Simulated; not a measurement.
PbS (rock salt, Fm-3m) under volume change, plane-wave PAW r²SCAN, scaled uniformly.

| V (Å³/atom) | E − E(relaxed) (meV/atom) | P (GPa) | gap on the k-mesh (eV) |
|---|---|---|---|
| 24.256 | 46.0 | 6.67 | 0.29 |
| 25.056 | … | … | … |
| 25.855 | 4.6 | 1.88 | 0.58 |
| 26.655 | 0.0 | 0.00 | 0.69 |
| 27.455 | 4.1 | -1.60 | 0.79 |
| 28.254 | 15.6 | -2.97 | 0.89 |
| 29.054 | … | … | … |

What belongs in the gaps?


- 29.054, E − E(relaxed) (meV/atom): 33.5
- 29.054, P (GPa): -4.14
- 29.054, gap on the k-mesh (eV): 0.96
- 25.056, E − E(relaxed) (meV/atom): 19.3
- 25.056, P (GPa): 4.09
- 25.056, gap on the k-mesh (eV): 0.44

What does a third-order Birch–Murnaghan fit give for V₀, B₀ and B′?

V₀ = 26.66 Å³/atom, B₀ = 57.8 GPa, B′ = 4.3.

How does the gap respond to pressure near equilibrium?

dE_g/d ln V ≈ 3.7 eV, so dE_g/dP = −(dE_g/d ln V)/B₀ ≈ -63 meV/GPa (for the gap sampled on this mesh).

The r²SCAN relaxation began from a hypothetical monoclinic tenorite-type cell and ended in rock salt. The volume moved by -28 % on the way. Spin–orbit coupling is left out wherever it is not named.

Potentials: the later of the program's two PAW sets.
